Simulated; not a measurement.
**Formation energy of antiNiAs-structured ThSb**

Level of theory: DFT, PBEsol, scalar-relativistic, no spin polarisation; plane waves to 420 eV with PAW datasets, Γ-centred 8×8×4 mesh, 0.05 eV Gaussian smearing; PAW files: the program's generated set soft_2.

This is a trial structure; measured cells of the compound in the Crystallography Open Database are in space group Fm-3m (rock salt).

The structure is hexagonal, space group P6_3/mmc (No. 194). The conventional cell has a = 4.292 Å, b = 4.292 Å, c = 7.773 Å, α = 90.00°, β = 90.00°, γ = 120.00°. Around Th (site symmetry -6m2) lie 6 Sb at 3.15 Å. Sb (site symmetry -3m) is surrounded by 6 Th at 3.15 Å. (Shells end 15 % past the nearest neighbour.)

The elements were computed in their standard states with the same datasets, cutoff and functional (metals past bismuth relaxed, though not below 94.5 % of their measured volumes, the rest of the way estimated from pressure and bulk modulus). Total energies depend on the potentials used, so only differences within one code and one set of settings carry meaning.

Energy of the relaxed cell (4 atoms, smearing extrapolated to zero): -38931.813 eV. Elements, in eV/atom: Th -13056.138, Sb -6408.086.

**Question.** What is the formation energy?

**Answer.** [-38931.813 − (2 × -13056.138 + 2 × -6408.086)] / 4 = -0.84 eV/atom, or -81 kJ per mole of atoms.

The value is for 0 K, without zero-point energy. A negative value shows stability against the elements alone, not against other compounds or structures.

A formal count (Th⁴⁺, Sb³⁻) leaves 1 electron a formula unit beyond the anions' closed shells. It goes into the bands above the anion p states, which fits the metal found.

For elements this heavy, spin–orbit coupling would shift levels and gaps; it isn't included here.

Wall-clock times with 4 atoms in the input, where recorded: PBEsol fixed-volume relaxation (4 runs), 3.7 to 4.7 s each; PBEsol single point, 4.8 s. They ran on 4 threads (processor not recorded). Each time covers all that its run computed. The program was a development build.
